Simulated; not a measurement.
The relaxed structure here is a generated cell of Ti: the first start was made by placing the elements on the sites of a structure type, and the end was not matched to a known phase here, so it may be hypothetical. Known forms of Ti include space group No. 194.

One stationary structure of Ti. Space group I4/mmm (No. 139), AFLOW prototype A_tI2_139_a (A_a). Computed with PBE (plane waves to 420 eV, PAW, scalar-relativistic).

```cif
data_Ti
_chemical_formula_sum 'Ti1'
_space_group_name_H-M_alt 'P 1'
_space_group_IT_number 1
_cell_length_a 2.83208
_cell_length_b 2.83208
_cell_length_c 2.83208
_cell_angle_alpha 105.848
_cell_angle_beta 105.848
_cell_angle_gamma 116.989
loop_
_space_group_symop_operation_xyz
  'x, y, z'
loop_
_atom_site_label
_atom_site_type_symbol
_atom_site_fract_x
_atom_site_fract_y
_atom_site_fract_z
_atom_site_occupancy
Ti1 Ti 0.50000 0.50000 0.00000 1
```

- Volume per atom = 17.26 Å³
- Band gap = zero (metallic)
- Density of states at the Fermi level = about 2.0 states/eV/atom (0.05 eV Fermi–Dirac broadening, 21×21×21 k-mesh)
- Shortest distances = Ti–Ti 2.83 Å
- k-mesh = 21×21×21

Band energies at high-symmetry points (eV from the Fermi level; labels of this space group; no spin-orbit coupling), from −5 eV up to 1.6 eV:

```csv
point,energies
Γ,0.30 1.43 1.43
X,-2.52 0.49 0.49
M,-2.33 -2.00
Z,-2.15 -1.79
Z0,-2.15 -1.79
P,-0.85 -0.85 -0.26
N,-2.49 -0.80 1.53
```

The run was done without spin polarisation, so magnetic states were not tried.

The run could not lose the symmetry of its start, so the end can be a saddle point.

It was reached from a disturbed copy of a Pm-3m (No. 221) cell (AFLOW prototype A_cP1_221_a (A_h)), against which it lies -0.74 eV/atom.
